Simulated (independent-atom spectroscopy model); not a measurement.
Calculated: specular X-ray reflectivity by Parratt recursion with Névot-Croce roughness and Henke factors; no beam divergence or background; θ is the grazing angle of incidence, not 2θ. Photon energy 8047.8 eV (λ = 1.5406 Å).

Task: A film of CeO₂ lies on Al₂O₃ (density 3.95 g/cm³, roughness 0.76 nm). What thickness, density and surface roughness give this curve?

| θ (°) | log₁₀ R |
| --- | --- |
| 0.1 | -0.04 |
| 0.15 | -0.06 |
| 0.2 | -0.09 |
| 0.25 | -0.14 |
| 0.3 | -0.25 |
| 0.35 | -0.51 |
| 0.4 | -1.13 |
| 0.45 | -1.58 |
| 0.5 | -1.58 |
| 0.55 | -1.86 |
| 0.6 | -2.37 |
| 0.65 | -2.54 |
| 0.7 | -2.44 |
| 0.75 | -2.57 |
| 0.8 | -2.95 |
| 0.85 | -3.34 |
| 0.9 | -3.25 |
| 0.95 | -3.19 |
| 1 | -3.38 |
| 1.05 | -3.80 |
| 1.1 | -4.08 |
| 1.15 | -3.91 |
| 1.2 | -3.89 |
| 1.25 | -4.11 |
| 1.3 | -4.54 |
| 1.35 | -4.77 |
| 1.4 | -4.58 |
| 1.45 | -4.57 |
| 1.5 | -4.81 |
| 1.55 | -5.26 |
| 1.6 | -5.47 |
| 1.65 | -5.28 |
| 1.7 | -5.27 |
| 1.75 | -5.51 |
| 1.8 | -5.98 |
| 1.85 | -6.20 |
| 1.9 | -6.00 |
| 1.95 | -5.99 |
| 2 | -6.24 |
| 2.05 | -6.72 |
| 2.1 | -6.97 |
| 2.15 | -6.76 |
| 2.2 | -6.75 |
| 2.25 | -7.00 |
| 2.3 | -7.50 |
| 2.35 | -7.79 |
| 2.4 | -7.57 |
| 2.45 | -7.56 |
| 2.5 | -7.80 |
| 2.55 | -8.31 |

Result: The curve was made with thickness 17.3 nm, density 6.46 g/cm³ and roughness 0.78 nm. In a fit the fringe spacing fixes the thickness, the fringe contrast, and the critical angle where the film's is the higher one, the density, and the decay at high angle the roughness. Three successive clear minima on this grid, from 1.85° to 2.35°, give λ/(2Δsin θ) ≈ 18 nm without a refraction correction.
